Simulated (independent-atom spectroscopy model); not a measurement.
## Simulated characterisation of LiF

Density 2.64 g/cm³ (nominal value); formula mass 25.9 g/mol; mass fractions Li 26.8 %, F 73.2 %.

**X-ray optical constants.** Calculated from Henke scattering factors for independent atoms, n = 1 − δ + iβ; rough below about 100 eV and near edges. The attenuation length counts photoabsorption alone, and no critical angle is given where β exceeds 0.3 δ.

```
hν (eV)          δ          β  attenuation length (μm)  critical angle (°)
   60.9  4.245e-02  9.824e-02                   0.0165                   –
  91.84  4.566e-02  3.577e-02                   0.0300                   –
    277  6.028e-03  8.617e-04                    0.413                6.29
  392.4  2.921e-03  2.428e-04                     1.04                4.38
  929.7  5.627e-04  1.418e-04                    0.749                1.92
   1740  1.731e-04  1.463e-05                     3.88                1.07
 5414.7  1.750e-05  1.798e-07                      101               0.339
   5890  1.477e-05  1.282e-07                      131               0.311
 9251.7  5.954e-06  2.036e-08                      524               0.198
  13200  2.918e-06  4.657e-09                     1610               0.138
  24200  8.664e-07  3.612e-10                    11300              0.0754
```

The total electron density is 0.735 per Å³.

**Photon attenuation.** Mixture-rule values, computed from tabulated elemental coefficients (Elam et al. 2002): photoabsorption, coherent and incoherent scattering.

```
hν (keV)  μ/ρ (cm²/g)  half-value layer (mm)  photo (%)  coherent (%)  incoherent (%)
       5        48.14                 0.0545       98.6           1.2             0.2
    31.3       0.3473                   7.56       43.8          12.8            43.4
      50       0.2020                   13.0       16.3           9.8            73.9
   140.5       0.1288                   20.4        0.9           2.2            96.9
     150       0.1260                   20.8        0.7           2.0            97.3
     163       0.1226                   21.4        0.6           1.7            97.7
     191       0.1163                   22.6        0.4           1.3            98.3
     200       0.1145                   22.9        0.3           1.2            98.5
     511      0.08002                   32.8        0.0           0.3            99.7
   661.7      0.07149                   36.7        0.0           0.2            99.8
```

**Photoelectron survey.** Simulated without chemical shifts from Dirac-Slater cross sections, dipole angular factors and TPP-2M paths; analyser transmission is flat. The TPP-2M gap parameter is 14.2 eV. At this photon energy non-dipole terms are ignored and TPP-2M is extrapolated. Listed are full shells bound by more than 14 eV, with kinetic energy above 150 eV and area above 1 % of the strongest (a doublet is listed only if both partners pass the cuts on binding and kinetic energy, and then whole if its stronger partner passes 1 %); Auger lines and the 2s levels of N, O and F are left out, and shallow levels are bands in real solids.

Conditions: photon energy 5414.7 eV, 45° between source and analyser.

```tsv
binding energy (eV)	assignment	relative intensity
685.4	F 1s	100.0
```

**Electron-excited X-ray lines.** Calculated thin-foil intensities (RBEB ionisation, xraylib yields and rates) for an ideal detector. Only a fixed set of main lines is modelled (Kα, Kβ; from Sc Lℓ, Lη, Lα, Lβ1-4,6,15, Lγ1-3; from Gd Mα and Mβ, which are rough), and Siegbahn partners within 80 eV are merged at their weighted mean. Lines under 0.5 % are left out.

Conditions: 200 keV beam, spectrum up to 40 keV.

```
energy (keV)  assignment  relative intensity
       0.677     F Kα1,2               100.0
```

**Photoelectron survey.** Simulated without chemical shifts from Dirac-Slater cross sections, dipole angular factors and TPP-2M paths; analyser transmission is flat. The TPP-2M gap parameter is 14.2 eV. Listed are full shells bound by more than 14 eV, with kinetic energy above 150 eV and area above 1 % of the strongest (a doublet is listed only if both partners pass the cuts on binding and kinetic energy, and then whole if its stronger partner passes 1 %); Auger lines and the 2s levels of N, O and F are left out, and shallow levels are bands in real solids.

Conditions: photon energy 1486.7 eV, 90° between source and analyser.

Peaks as binding energy (eV) (assignment, relative intensity): 54.7 (Li 1s, 2.0), 685.4 (F 1s, 100.0).

**Photon attenuation.** Mixture-rule values, computed from tabulated elemental coefficients (Elam et al. 2002): photoabsorption, coherent and incoherent scattering.

```
hν (keV)  μ/ρ (cm²/g)  half-value layer (mm)  photo (%)  coherent (%)  incoherent (%)
      15        1.884                   1.39       85.4           7.3             7.3
      30       0.3727                   7.04       46.8          12.8            40.4
    32.4       0.3288                   7.99       41.3          12.8            45.9
      50       0.2020                   13.0       16.3           9.8            73.9
     100       0.1441                   18.2        2.3           3.8            93.9
   122.1       0.1348                   19.5        1.3           2.8            95.9
     200       0.1145                   22.9        0.3           1.2            98.5
     356      0.09271                   28.3        0.1           0.5            99.4
     430      0.08597                   30.5        0.0           0.4            99.6
     453      0.08415                   31.2        0.0           0.3            99.6
```

**Electron mean free paths.** Calculated: TPP-2M for λ, Dirac partial waves of free atoms for elastic scattering, and the effective attenuation length L = λ(1 − 0.738 ω), ω being the single-scattering albedo. The TPP-2M gap parameter is 14.2 eV. Both formulas are extrapolated above 2 keV.

TPP-2M valence count per formula unit: 8; free-electron plasmon energy 26.0 eV.

```
energy (eV)  inelastic λ (nm)  elastic (nm)  transport (nm)  albedo  attenuation length (nm)
        100              1.36         0.342           0.757   0.643                    0.717
        200              1.50         0.575            1.79   0.455                    0.996
        300              1.81         0.784            3.14   0.366                     1.32
       1200              4.66          2.37            26.6   0.149                     4.14
       1400              5.25          2.70            34.2   0.133                     4.73
       2000              6.95          3.67            62.2   0.101                     6.44
       5260              15.4          8.87             336   0.044                     14.9
       6330              18.0          10.5             467   0.037                     17.5
```
